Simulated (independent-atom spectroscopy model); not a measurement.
# Angle-resolved photoemission from 0.7 nm LiNbO₃ on Al₂O₃

Calculated: angle-resolved photoelectron peak ratio of a uniform film on a substrate, with effective attenuation lengths from TPP-2M inelastic mean free paths (nominal band gaps) corrected for elastic scattering by the single-scattering albedo, Dirac-Hartree-Slater cross sections, magic-angle geometry in the dipole approximation. Angles are from the surface normal. Film LiNbO₃ (4.14 g/cm³) on Al₂O₃ (3.95 g/cm³), photon energy 1486.7 eV, peaks Nb 3p3/2 (film) and Al 2s (substrate).

Attenuation lengths: 2.01 nm for the film peak in the film, 2.37 nm for the substrate peak in the film and 2.81 nm in the substrate.

The ratio is R = R∞·[1 − exp(−d/(L_f cos θ))]/exp(−d/(L_s cos θ)), with L_f and L_s the first two lengths and R∞ = 1.903 the ratio of the bulk signals, which holds the third.

```tsv
emission angle (°)	film/substrate ratio
0	0.754
10	0.767
20	0.809
30	0.888
40	1.02
45	1.13
50	1.26
55	1.45
```
